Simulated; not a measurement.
With the unnamed program at the PBEsol level (PAW), Re in the dhcp (α-La type) structure (P6_3/mmc) relaxes to a = 2.751 Å, c = 8.875 Å. Re on 2a has 12 nearest neighbours from 2.73 Å (cuboctahedral); Re on 2c has 12 nearest neighbours from 2.73 Å (anticuboctahedral).

Electronic character: metallic (no gap). Gap from PBEsol with spin–orbit coupling: none (metallic).

The bulk modulus is 391 GPa. The relaxed-ion elastic constants in GPa are C11 = 667, C12 = 280, C13 = 228, C33 = 717, C44 = 184. The elastic constants imply a Debye temperature near 416 K. The highest mode at Γ lies at 178 cm⁻¹.

The workflow started from a Materials Project entry (that database holds measured and hypothetical structures alike). Its sites differ from those of the usual phase in this space group: another stacking or structure type. The cell was relaxed with PBEsol under the symmetry of its start; of distortions, only those at the zone centre were tested. The run is not spin-polarised. As this level gives no gap, shear constants depend on the k-mesh and smearing (Fermi–Dirac, 0.1 eV here). As this level gives no gap, phonon frequencies hold no LO–TO term and depend on the k-mesh and smearing (Fermi–Dirac, 0.1 eV here). Axis ratios of metals converge slowly with the k-mesh, so a and c are less sure than the volume. On the denser mesh and wider smearing of the elastic run this cell carries a stress of 0.5 GPa. Scalar-relativistic: spin–orbit coupling is off unless named, which matters more the heavier the elements.

Potentials: the later of the program's two PAW sets.
